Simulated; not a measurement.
Starting cell, LiTaO3 (LiNbO3 type, space group R3c):

```yaml
crystal:
  lattice:
    - [2.59590, 1.49875, 4.64067]
    - [-2.59590, 1.49875, 4.64067]
    - [0.00000, -2.99749, 4.64067]
  atoms:
    - { symbol: Li, position: [0.70567, 0.70567, 0.70567] }
    - { symbol: Li, position: [0.20567, 0.20567, 0.20567] }
    - { symbol: Ta, position: [0.98777, 0.98777, 0.98777] }
    - { symbol: Ta, position: [0.48777, 0.48777, 0.48777] }
    - { symbol: O, position: [0.62568, 0.86923, 0.26136] }
    - { symbol: O, position: [0.86923, 0.26136, 0.62568] }
    - { symbol: O, position: [0.26136, 0.62568, 0.86923] }
    - { symbol: O, position: [0.76136, 0.36923, 0.12568] }
    - { symbol: O, position: [0.36923, 0.12568, 0.76136] }
    - { symbol: O, position: [0.12568, 0.76136, 0.36923] }
```

A phonon eigenvector at Γ is frozen into this cell: atom i moves by Q times the vector below, so Q is the largest atomic displacement, in Å. The cell is held.

| atom | x | y | z |
|---|---|---|---|
| Li1 | 0.000 | 0.000 | -1.000 |
| Li2 | 0.000 | 0.000 | -1.000 |
| Ta3 | 0.000 | 0.000 | -0.216 |
| Ta4 | 0.000 | 0.000 | -0.216 |
| O5 | -0.048 | -0.264 | 0.960 |
| O6 | -0.204 | 0.174 | 0.960 |
| O7 | 0.253 | 0.090 | 0.960 |
| O8 | 0.204 | 0.174 | 0.960 |
| O9 | 0.048 | -0.264 | 0.960 |
| O10 | -0.253 | 0.090 | 0.960 |

Calculation: PBE (plane waves to 420 eV, PAW, scalar-relativistic). k mesh 8×8×8 (Γ-centred), Fermi-Dirac smearing 0.05 eV. LiTaO3 is run without spin polarisation. LiTaO3 was relaxed with its symmetry unable to fall. Spin-orbit coupling is left out, though Ta is heavy.

```json
[
 {"Q (Å)": "-0.100", "−dE/dQ from forces (eV/Å)": "1.063"},
 {"Q (Å)": "-0.083", "−dE/dQ from forces (eV/Å)": "0.990"},
 {"Q (Å)": "-0.067", "−dE/dQ from forces (eV/Å)": "0.878"},
 {"Q (Å)": "-0.050", "−dE/dQ from forces (eV/Å)": "0.726"},
 {"Q (Å)": "-0.033", "−dE/dQ from forces (eV/Å)": "0.529"},
 {"Q (Å)": "-0.017", "−dE/dQ from forces (eV/Å)": "0.289"},
 {"Q (Å)": "0.000", "−dE/dQ from forces (eV/Å)": "0.002"},
 {"Q (Å)": "0.017", "−dE/dQ from forces (eV/Å)": "-0.330"},
 {"Q (Å)": "0.033", "−dE/dQ from forces (eV/Å)": "-0.707"},
 {"Q (Å)": "0.050", "−dE/dQ from forces (eV/Å)": "-1.129"},
 {"Q (Å)": "0.067", "−dE/dQ from forces (eV/Å)": "-1.596"},
 {"Q (Å)": "0.083", "−dE/dQ from forces (eV/Å)": "-2.105"},
 {"Q (Å)": "0.100", "−dE/dQ from forces (eV/Å)": "-2.658"}
]
```

Q: What harmonic wavenumber does the curvature at Q = 0 give?

A: 200 cm⁻¹. E″ = 18.55 eV/Å², M = Σ mᵢ|uᵢ|² = 126.2 u, ν̃ = 521.5·√(|E″|/M).

(A displaced cell: forces are minus the slopes of the energy, force constants its curvatures, and phonons follow from these.)
